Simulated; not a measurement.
CaNbS2, settings compared

Run with:

```bash
dft run input.yaml --threads 1 --pin off --max-ram 2560MiB --backend cpu --events-out ev --progress --plain --runs-dir out
```

input.yaml:

```yaml
crystal:
  lattice:
    - [1.730241, 2.996863, 0.0]
    - [-1.730241, 2.996863, 0.0]
    - [0.0, 0.0, 14.927568]
  atoms:
    - { symbol: S, position: [0.3333, 0.3334, 0.142] }
    - { symbol: S, position: [0.6666, 0.6667, 0.642] }
    - { symbol: S, position: [0.3333, 0.3334, 0.358] }
    - { symbol: S, position: [0.6667, 0.6667, 0.858] }
    - { symbol: Nb, position: [0.0, 0.0, 0.25] }
    - { symbol: Nb, position: [0.0, 0.0, 0.75] }
    - { symbol: Ca, position: [0.0, 0.0, 0.0] }
    - { symbol: Ca, position: [0.0, 0.0, 0.5] }
  symmetry: { tolerance: 0.0003 }
kpoints:
  mp_grid: { grid: [6, 6, 2], shift: [0, 0, 0] }
magnetization:
  spin_polarized: false
scf:
  occupations: { method: fermi_dirac }
hamiltonian:
  pseudopotentials: { kind: paw }
  xc: pbe
basis:
  ecutwfc: 420
output:
  forces: true
  stress: true
  eigenvalues: true
```

Origin of the cell: a known structure type with other elements, at an estimated volume, so it need not be a known compound.

The smearing width isn't typed, so it takes its default of 0.1 eV.

Output of this run (shortened):

```
SCF iter   1: F=—  HF=-16356.633676 eV  Δρ=5.28e-3  dr2=1.48e-1
SCF iter   2: F=—  HF=-16356.624559 eV  Δρ=3.17e-3  dr2=6.00e-2
SCF iter   3: F=—  HF=-16356.620906 eV  Δρ=7.64e-4  dr2=1.28e-3
SCF iter   4: F=—  HF=-16356.620822 eV  Δρ=3.01e-4  dr2=8.03e-4
SCF iter   5: F=—  HF=-16356.620753 eV  Δρ=7.49e-5  dr2=8.76e-6
SCF iter   6: F=—  HF=-16356.620681 eV  Δρ=1.55e-5  dr2=9.96e-7
SCF iter   7: F=-16356.620681 eV  HF=-16356.620681 eV  Δρ=2.84e-6  dr2=1.44e-8
SCF 1 converged in 7 iterations: F = -16356.620681 eV  dr2 = 1.44e-8
SCF converged after 7 iterations
Free energy (F): -16356.620681 eV
Harris-Foulkes:  -16356.620681 eV  (|F-HF|=8.68e-10)
Internal energy: -16356.450522 eV  (E = F + TS)
E sigma→0 (E₀):  -16356.535602 eV
Entropy (-TS):   -0.170159 eV (-21.270 meV/atom)
Fermi energy:    11.865067 eV
--- Per-component energies (eV) ---
  E_band       = -459.542021
  E_kinetic    = 1775.258106
  E_local      = -3761.815373  (includes V_loc(G=0)·N_el)
  E_nonlocal   = 478.932356
  E_hartree    = 1266.434009
  E_xc         = -1016.749521
  E_vxc        = -1122.127232  (∫ρ·V_xc dr)
  E_paw        = -10264.181791  (= ΣΔE_a)
  E_vpaw       = -362.661369  (= ΣTr[D̂ρ^β])
  E_aug_tail   = 0.000011  (compensation charges beyond the density's cutoff)
  E_ewald      = -4834.328319
  E_smearing   = -0.170159  (= −TS)
  Σ components = -16356.620681   (vs F -16356.620681, Δ=0.00e0)
--- Forces (eV/Å), atoms counted from 1 ---
  atom   1  S     -0.000000     0.000000     0.056950
  atom   2  S     -0.000000     0.000000     0.056950
  atom   3  S     -0.000000     0.000000    -0.056950
  atom   4  S     -0.000000    -0.000000    -0.056950
  atom   5  Nb    -0.000000     0.000000     0.000000
  atom   6  Nb    -0.000000    -0.000000     0.000000
  atom   7  Ca     0.000000    -0.000000     0.000000
  atom   8  Ca    -0.000000    -0.000000    -0.000000
  max |Σ_I F_I| component: 8.33e-17 eV/Å
--- Stress (GPa, compression-positive) ---
       -1.597149       0.000000       0.000000
       -0.000000      -1.597149       0.000000
        0.000000       0.000000      -6.338810
  P = ⅓ Tr σ = -3.1777 GPa (-31.777 kbar)
```

The same input was run again with these changes:

1. `hamiltonian.dispersion` default → d3bj
2. `kpoints.mp_grid.grid` [6, 6, 2] → [9, 9, 3]
3. `hamiltonian.hubbard` default → { sites: [{ species: Nb, l: d, u_eff: 2.0 }], double_counting: fll }
4. `crystal.atoms[0].symbol` S → Xx; `scf.max_iter` default → 100

```
 run            end  SCF iterations  P (GPa)  max force component (eV/Å)  gap on mesh (eV)  moment (μB)  ΔE(σ→0) (meV/atom)
base      converged               7    -3.18                       0.057              none            –                   0
   1      converged               7    -6.92                       0.078              none            –                   –
   2      converged               7    -3.28                       0.067              none            –                0.23
   3      converged               9    -2.56                       0.063              none            –                   –
   4  input refused               0        –                           –                 –            –                   –
```

Energies are compared only where functional, datasets, charge and starting cell are the same.

Caveats of the base run: no moments, though an odd count or open d shells may carry them; the k mesh is coarse if the cell is a metal.

The base run ran for 3.8 s on 1 thread of Intel(R) Xeon(R) 6975P-C (Granite Rapids), on a shared host, peak memory 0.53 GiB, from the program's own first density.
